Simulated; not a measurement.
RbBr:
```xyz
2
Lattice="0.0000 3.4630 3.4630 3.4630 0.0000 3.4630 3.4630 3.4630 0.0000" Properties=species:S:1:pos:R:3 pbc="T T T"
Rb     0.0000     0.0000     0.0000
Br     3.4630     3.4630     3.4630
```

Relaxed with r²SCAN.

Task: Give charges and volumes of the independent atoms from Bader basins, r²SCAN (plane waves, PAW).

Result: 

```tsv
atom	Bader charge (e)	Bader volume (Å³)
Rb1	+0.85	30.3
Br2	-0.85	50.0
```

The two volumes add up to slightly less than the cell volume (83.06 Å³): a small part of the cell is counted in neither basin.

Space group Fm-3m (rock salt). The r²SCAN relaxation kept the symmetry of its start; phonons on a q-mesh show no instability.

Potentials: the later of the program's two PAW sets.
